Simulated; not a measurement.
### Question
Be (bcc (W type), Im-3m) is relaxed with plane-wave PAW LDA. What lattice parameters of the conventional cell result?

### Answer
a = 2.461 Å.

The workflow started from a Materials Project entry (that database holds measured and hypothetical structures alike); the Crystallography Open Database copy checked does not list it. It is not the phase usual at ambient conditions (space group No. 194). Symmetry was held in the LDA relaxation; whether a distortion lowers the energy is not shown.

Potentials: the earlier of the program's two PAW sets. The files were generated under PBE; for other functionals the program regenerates the frozen cores, and for LDA and PBEsol the local potential too.
